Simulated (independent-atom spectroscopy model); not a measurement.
# Microprobe k-ratios of TiGeSb

Material: TiGeSb, density 7.146 g/cm³ (from a cell in the Crystallography Open Database). k-ratios are calculated against notional pure-element standards by Monte Carlo with 8000 tracks; absorption is included, secondary fluorescence is not, and H to Be give no line.

Input settings:

```yaml
task: "epma"
elements: ["Ti", "Ge", "Sb"]
counts: [1, 1, 1]
density: 7.146   # g/cm^3
beam_energy: 25.0   # keV
take_off_angle: 40   # deg
```

Beam 25 keV at normal incidence, take-off angle 40°.

| line | mass share (%) | k-ratio | k / mass fraction | escaping fraction | mean depth (nm) |
| --- | --- | --- | --- | --- | --- |
| Ti Kα | 19.8 | 0.162 | 0.82 | 0.71 | 540 |
| Ge Lα | 30.0 | 0.116 | 0.39 | 0.19 | 610 |
| Sb Lα | 50.3 | 0.474 | 0.94 | 0.78 | 550 |

Run: 1.4 s of CPU time on 1 thread of Intel(R) Xeon(R) Processor @ 2.60GHz (shared host), peak memory 0.87 GiB. The time includes the standards where they had not yet been cached.
